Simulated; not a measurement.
# zincblende-structured RaS

The computed numbers are results of PBEsol, scalar-relativistic (no spin polarisation) in a plane-wave PAW code at 600 eV, 8×8×8 k-mesh, Gaussian smearing of 0.05 eV. The datasets are the program's generated set soft_2.

```xyz
2
Lattice="0.0000 3.5693 3.5693 3.5693 0.0000 3.5693 3.5693 3.5693 0.0000" Properties=species:S:1:pos:R:3 pbc="T T T"
Ra    0.0000    0.0000    0.0000
S     1.7847    1.7847    1.7847
```

This is a trial structure: the heavier alkaline earths' oxides and chalcogenides take the rock-salt structure.

Elastic constants come from the stress of slightly strained cells with relaxed atoms, in GPa, Voigt order xx, yy, zz, yz, xz, xy in the Cartesian frame of the vectors above.

```
29.24 26.63 26.63  0.00  0.00  0.00
26.63 29.24 26.63  0.00  0.00  0.00
26.63 26.63 29.24  0.00  0.00  0.00
 0.00  0.00  0.00  6.12  0.00  0.00
 0.00  0.00  0.00  0.00  6.12  0.00
 0.00  0.00  0.00  0.00  0.00  6.12
```

Work out the Voigt, Reuss and Hill moduli.

Voigt: K = (C11 + C22 + C33 + 2(C12 + C13 + C23))/9 = 28 GPa, G = (C11 + C22 + C33 − C12 − C13 − C23 + 3(C44 + C55 + C66))/15 = 4.2 GPa. Reuss, from the compliances S = C⁻¹: K = 27 GPa, G = 2.5 GPa. Hill means: K = 27 GPa, G = 3.3 GPa.

And Young's modulus, Poisson's ratio, Pugh's ratio and the anisotropy?

E = 9KG/(3K + G) = 9.6 GPa, ν = (3K − 2G)/(6K + 2G) = 0.44, K/G = 8.25 (over the 1.75 that Pugh's rule, made for metals, takes as the line between brittle and ductile), universal anisotropy index 5G_V/G_R + K_V/K_R − 6 = 3.5. The eigenvalues of C are 2.6, 2.6, 6.1, 6.1, 6.1, 82 GPa, all positive.

What sound velocities and Debye temperature follow for a polycrystal?

With a density of 4.712 g/cm³ (mean mass 129.0 u, 45.47 Å³/atom), K = 27.50 and G = 3.33 GPa from the unrounded constants, v_l = √((K + 4G/3)/ρ) = 2600 m/s and v_t = √(G/ρ) = 840 m/s. The mean [(1/v_l³ + 2/v_t³)/3]^(−1/3) is 960 m/s, and θ_D = (ħ/k_B)(6π²/V)^(1/3) v_m ≈ 80 K, with V the volume an atom. This is the low-temperature, elastic estimate.

For a cubic crystal three numbers say it all: C11 = 29.2, C12 = 26.6, C44 = 6.1 GPa. K = (C11 + 2C12)/3 = 27.5 GPa. The two shear moduli are C44 and C′ = (C11 − C12)/2 = 1.3 GPa, so Zener's ratio C44/C′ is 4.68: the crystal is stiffest along ⟨111⟩ and softest along ⟨100⟩. The Cauchy pressure C12 − C44 is 20 GPa; pair forces would make it zero if every atom sat on a centre of inversion, which isn't so here, so internal relaxation also enters.

The equation of state, an independent route, gives B0 = 28 GPa, against 28 GPa here.

 Spin–orbit coupling, which matters for such heavy elements, is left out.

Wall time of the runs with 2 atoms in the input, where recorded: PBEsol single point (5 runs), 2 to 8.4 s each; PBEsol elastic-constant run, 43 s. They ran on 4 threads (processor not recorded). Each time covers all that its run computed. The program was a development build.
